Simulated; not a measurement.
## W₂CF₂ as a free-standing sheet: computed properties

W2CF2:
```
CELL_PARAMETERS angstrom
      2.97925     0.00000     0.00000
     -1.48962     2.58010     0.00000
      0.00000     0.00000    37.00000
ATOMIC_POSITIONS crystal
  F  0.00000 0.00000 0.42549
  W  0.66667 0.33333 0.46733
  C  0.00000 0.00000 0.50000
  W  0.33333 0.66667 0.53267
  F  0.00000 0.00000 0.57451
```
The layer is periodic in x and y and isolated along z.

Method: the unnamed program at the PBE level (PAW). Lattice and atoms are relaxed at this level; other levels are named.

**Structure**

```
Property                                     Value
-------------------------------------  -----------
In-plane lattice                       a = 2.979 Å
Distance between the outermost nuclei       5.51 Å
```

**Electronic structure**

```
Item                            Result
----------------------------  --------
Electronic character          metallic
Work function                  5.51 eV
Gap with spin–orbit coupling      none
```

**Phonons**

```
Item                                               Result
-----------------------------  --------------------------
Highest zone-centre frequency                   685 cm^-1
Dynamical stability at Γ       unstable, down to 84i cm⁻¹
```

Space group P-3m1 (M2XT2 MXene (hcp sites)-type). The layer was typed in or built on a layer type; whether it exists free-standing was not checked. The PBE relaxation kept the symmetry of its start. The run is not spin-polarised. No Hubbard U is applied. As this level gives no gap, phonon frequencies hold no LO–TO term and depend on the k-mesh and smearing (Fermi–Dirac, 0.1 eV here). Scalar-relativistic: spin–orbit coupling is off unless named, which matters more the heavier the elements.

Potentials: the later of the program's two PAW sets.
